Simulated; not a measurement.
## MgTi: axial (c/a) deformation path

The calculation used DFT PBE, scalar-relativistic, plane waves, PAW. The runs took a 420 eV cutoff, a Γ-centred 21×21×10 mesh and Gaussian smearing (0.15 eV). No spin polarisation. Energies are free energies at this smearing, counted from the undisturbed cell; pressure is positive in compression.

The undisturbed cell (as given, not relaxed at this level; it stands at 0.5 GPa, and it needn't be the usual structure):

```
Mg Ti
1.0
     2.89434    0.00000    0.00000
    -1.44717    2.50657    0.00000
     0.00000    0.00000    5.25892
Mg Ti
1 1
Cartesian
  2.8943 0.0000 0.0000
  1.4472 0.8355 2.6295
```

At fixed volume and fractional coordinates, lengths along (0.000, 0.000, 1.000) are scaled against those across it; ρ is that ratio over its starting value. The cell is metallic on the mesh throughout.

| ρ | ΔE (meV/atom) |
| --- | --- |
| 0.850 | 98.4 |
| 0.920 | 25.0 |
| 0.960 | 4.1 |
| 1.000 | 0.0 |
| 1.050 | 18.5 |
| 1.100 | 62.0 |
| 1.200 | 212.7 |

Run times: 7 of the runs behind this (PBE single point; inputs of 2 atoms) took 6 to 8.9 s of wall time each (median 6.5 s), on one thread (processor not recorded). The program was a development build.
